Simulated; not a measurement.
Data:

ZrO₂:
```yaml
crystal:
  lattice:
    - [5.07130, 0.00000, 0.00000]
    - [0.00000, 10.04427, 0.00000]
    - [0.00000, 0.00000, 5.24856]
  atoms:
    - { symbol: Zr, position: [0.75255, 0.38467, 0.96506] }
    - { symbol: Zr, position: [0.24745, 0.61533, 0.03494] }
    - { symbol: Zr, position: [0.74745, 0.61533, 0.46506] }
    - { symbol: Zr, position: [0.25255, 0.38467, 0.53494] }
    - { symbol: Zr, position: [0.25255, 0.11533, 0.03494] }
    - { symbol: Zr, position: [0.74745, 0.88467, 0.96506] }
    - { symbol: Zr, position: [0.24745, 0.88467, 0.53494] }
    - { symbol: Zr, position: [0.75255, 0.11533, 0.46506] }
    - { symbol: O, position: [0.62793, 0.29013, 0.62496] }
    - { symbol: O, position: [0.37207, 0.70987, 0.37504] }
    - { symbol: O, position: [0.87207, 0.70987, 0.12496] }
    - { symbol: O, position: [0.12793, 0.29013, 0.87504] }
    - { symbol: O, position: [0.12793, 0.20987, 0.37504] }
    - { symbol: O, position: [0.87207, 0.79013, 0.62496] }
    - { symbol: O, position: [0.37207, 0.79013, 0.87504] }
    - { symbol: O, position: [0.62793, 0.20987, 0.12496] }
    - { symbol: O, position: [0.99770, 0.47743, 0.26122] }
    - { symbol: O, position: [0.00230, 0.52257, 0.73878] }
    - { symbol: O, position: [0.50230, 0.52257, 0.76122] }
    - { symbol: O, position: [0.49770, 0.47743, 0.23878] }
    - { symbol: O, position: [0.49770, 0.02257, 0.73878] }
    - { symbol: O, position: [0.50230, 0.97743, 0.26122] }
    - { symbol: O, position: [0.00230, 0.97743, 0.23878] }
    - { symbol: O, position: [0.99770, 0.02257, 0.76122] }
```

This is the PBEsol-relaxed structure. x, y and z are the axes in which the lattice vectors are written.

Q: All from PBEsol in a plane-wave PAW code, unless another level is named. Estimate the formation energy from the elements (no fitted shifts).

A: -3.46 eV/atom.

Q: And the smallest direct gap on the standard path?

A: 3.88 eV.

Q: Give the HSE06 gap on the PBEsol cell.

A: 5.43 eV.

Q: Give the electron effective mass.

A: 0.88, 1.1, 7.0 mₑ (principal values).

Q: And the valence-band maximum?

A: on the Γ–Z line, 18 % of the way from Γ (k = 0.000, 0.000, -0.089 in fractions of the reciprocal vectors).

Space group Pbca. The first step of the workflow began from a Materials Project structure, measured or hypothetical; the Crystallography Open Database copy checked does not list it. It is not the phase usual at ambient conditions (space group No. 14). The PBEsol relaxation kept the symmetry of its start; whether a distortion lowers the energy is not shown. No spin polarisation was allowed. The references are the lowest solids computed at this level, not always the standard phases (solids in place of the gases). Scalar-relativistic: spin–orbit coupling is off unless named, which matters more the heavier the elements.

Potentials: the earlier of the program's two PAW sets. The files were generated under PBE; for other functionals the program regenerates the frozen cores, and for LDA and PBEsol the local potential too.
